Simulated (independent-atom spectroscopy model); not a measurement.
Neutron scattering length density of Tl₂SiF₆

Material: Tl₂SiF₆, density 6.192 g/cm³ (from a DFT-relaxed cell). Computed from tabulated neutron scattering lengths and cross sections; absorption goes as the wavelength, and magnetic scattering is left out.

Wavelength 2.36 Å.

* Scattering length density: 3.77 × 10⁻⁶ Å⁻²
* Critical q: 0.0138 Å⁻¹
* Absorption coefficient: 0.0630 cm⁻¹
* Incoherent coefficient: 0.00290 cm⁻¹
* N × coherent cross section (no crystal structure): 0.309 cm⁻¹
* 1/e length, absorption and incoherent: 152 mm
* X-ray scattering length density at Cu Kα (rₑNΣf₁, Henke): 42.6 × 10⁻⁶ Å⁻²
